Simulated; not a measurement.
Crystals of one space group, with the same sites and like axis ratios (Cmcm), relaxed and computed with PBEsol (plane waves, PAW).

| crystal | a (Å) | V (Å³/atom) | spin order, net moment (μB/atom) | ΔH_f (eV/atom) |
|---|---|---|---|---|
| CoW | 2.656 | 12.79 | moments vanished | 0.07 |
| RuW | 2.750 | 14.69 | not spin-polarised | 0.18 |
| IrW | ? | ? | not spin-polarised | ? |
| PtW | 2.687 | 15.22 | not spin-polarised | -0.20 |

Problem. Fill in the missing entries.

Solution. 
- IrW, a (Å): 2.755
- IrW, V (Å³/atom): 15.01
- IrW, ΔH_f (eV/atom): -0.13

Typed or built starts, not in the databases checked: CoW, Cmcm (W on 4c, Co on 4c); RuW, Cmcm (W on 4c, Ru on 4c); IrW, Cmcm (W on 4c, Ir on 4c); PtW, Cmcm (W on 4c, Pt on 4c). Began spin-polarised and lost the moments: CoW, Cmcm (W on 4c, Co on 4c). All cells were relaxed under the symmetry of their starts (and spin orders); stability against distortions was not tested throughout. Named crystals with no word on spin ran without spin polarisation. Scalar-relativistic: spin–orbit coupling is off unless named, which matters more the heavier the elements.

Potentials: the earlier of the program's two PAW sets. The files were generated under PBE; for other functionals the program regenerates the frozen cores, and for LDA and PBEsol the local potential too.

Formation energies count from the lowest solids of the elements computed at the same level, not from gases.
